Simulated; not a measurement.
BaTiO$_{3}$:
```yaml
crystal:
  lattice:
    - [0.00000, 2.82906, -2.83947]
    - [0.00000, 2.82906, 2.83947]
    - [3.94977, 0.00000, 0.00000]
  atoms:
    - { symbol: Ba, position: [0.99625, 0.00375, 0.00000] }
    - { symbol: Ti, position: [0.48346, 0.51654, 0.50000] }
    - { symbol: O, position: [0.50971, 0.98135, 0.50000] }
    - { symbol: O, position: [0.01865, 0.49029, 0.50000] }
    - { symbol: O, position: [0.51204, 0.48796, 0.00000] }
```

Tensor components refer to the Cartesian frame of this cell.

Question: Give the high-frequency dielectric tensor and the Born effective charge tensors of the independent atoms from DFPT, plane-wave PAW PBEsol.

Answer: 
ε∞:
```
6.35  0.00  0.00
0.00  6.10  0.00
0.00  0.00  5.71
```
Z* of atom 1 (Ba), rows: field, columns: displacement, in e:
```
2.76  0.00  0.00
0.00  2.84  0.00
0.00  0.00  2.80
```
Z* of atom 2 (Ti), rows: field, columns: displacement, in e:
```
6.93  0.00  0.00
0.00  6.48  0.00
0.00  0.00  5.71
```
Z* of atom 3 (O), rows: field, columns: displacement, in e:
```
-2.07   0.00   0.00
 0.00  -3.66  -1.57
 0.00  -1.39  -3.24
```
Z* of atom 5 (O), rows: field, columns: displacement, in e:
```
-5.56   0.00   0.00
 0.00  -2.00   0.00
 0.00   0.00  -2.02
```

Space group Amm2. This is a known low-temperature phase of the composition, computed here at zero pressure and temperature. The PBEsol relaxation kept the symmetry of its start; whether a distortion lowers the energy is not shown. No spin polarisation was allowed. Scalar-relativistic: spin–orbit coupling is off unless named, which matters more the heavier the elements.

Potentials: the earlier of the program's two PAW sets. The files were generated under PBE; for other functionals the program regenerates the frozen cores, and for LDA and PBEsol the local potential too.
